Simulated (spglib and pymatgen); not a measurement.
Space group P6₃/mmc (No. 194); a = 4.5053 Å, b = 4.5053 Å, c = 5.4508 Å, α = 90.00°, β = 90.00°, γ = 120.00°

```json
[
 {"atom": "Ti", "site": "2d", "symmetry": "-6m2", "x": "0.6667", "y": "0.3333", "z": "0.2500"},
 {"atom": "Ti", "site": "2a", "symmetry": "-3m.", "x": "0.0000", "y": "0.0000", "z": "0.0000"},
 {"atom": "Ga", "site": "2c", "symmetry": "-6m2", "x": "0.3333", "y": "0.6667", "z": "0.2500"}
]
```

Question: List the strongest reflections for Cu Kα radiation (λ = 1.54184 Å).

Answer: Simulated powder pattern, Cu Kα, λ = 1.54184 Å (kinematic, ideal powder, no thermal factors, no anomalous dispersion; the 30 strongest lines at most, above 1 %, up to 2θ = 90°):

```
2θ (°)  I/Imax (%)         hkl
------  ----------  ----------
22.79          2.4  (1 0 -1 0)
28.13          8.9  (1 0 -1 1)
32.86           11      (0002)
40.03          100  (1 1 -2 0)
40.37           80  (1 0 -1 2)
49.63          2.2  (2 0 -2 1)
52.72           17  (1 1 -2 2)
55.82          1.6  (1 0 -1 3)
58.15           25  (2 0 -2 2)
65.58          2.0  (2 1 -3 1)
68.91          5.9      (0004)
72.71           15  (3 0 -3 0)
72.94           24  (2 1 -3 2)
82.11          4.4  (3 0 -3 2)
82.78           21  (1 1 -2 4)
84.64          1.0  (2 1 -3 3)
86.39          9.3  (2 2 -4 0)
```

Structure: Materials Project mp-30671, relaxed with DFT. Worked out with spglib and pymatgen to 0.01 Å.
